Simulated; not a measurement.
AlPt in space group P2_13 (No. 198; Al on 4a, Pt on 4a) at seven volumes, the unnamed program at the PBEsol level (PAW), atoms relaxed at each in a fixed cubic cell. One row is withheld.

```json
[
 {"V (Å³/atom)": "13.121", "P (GPa)": "?"},
 {"V (Å³/atom)": "13.554", "P (GPa)": "14.47"},
 {"V (Å³/atom)": "13.986", "P (GPa)": "6.63"},
 {"V (Å³/atom)": "14.419", "P (GPa)": "0.01"},
 {"V (Å³/atom)": "14.852", "P (GPa)": "-5.56"},
 {"V (Å³/atom)": "15.284", "P (GPa)": "-10.25"},
 {"V (Å³/atom)": "15.717", "P (GPa)": "-14.17"}
]
```

Fit the shown pressures and predict the withheld one.

Third-order Birch–Murnaghan: P = (3/2)B₀(x^(7/2) − x^(5/2))[1 + (3/4)(B′ − 4)(x − 1)] with x = (V₀/V)^(2/3). Least squares on the six rows gives V₀ = 14.420 Å³/atom, B₀ = 201.8 GPa, B′ = 4.75. At V = 13.121, x = 1.0650 and P = 23.85 GPa. The run itself gave 23.77 GPa.

The workflow started from a Materials Project entry (that database holds measured and hypothetical structures alike); the Crystallography Open Database copy checked does not list it. The structure is of the FeSi (B20) type, with Al and Pt ordered on their own sites. Whether it is the stable phase at ambient conditions was not checked. Symmetry was held in the PBEsol relaxation; whether a distortion lowers the energy is not shown. The run is not spin-polarised. Scalar-relativistic: spin–orbit coupling is off unless named, which matters more the heavier the elements.

Potentials: the earlier of the program's two PAW sets. The files were generated under PBE; for other functionals the program regenerates the frozen cores, and for LDA and PBEsol the local potential too.
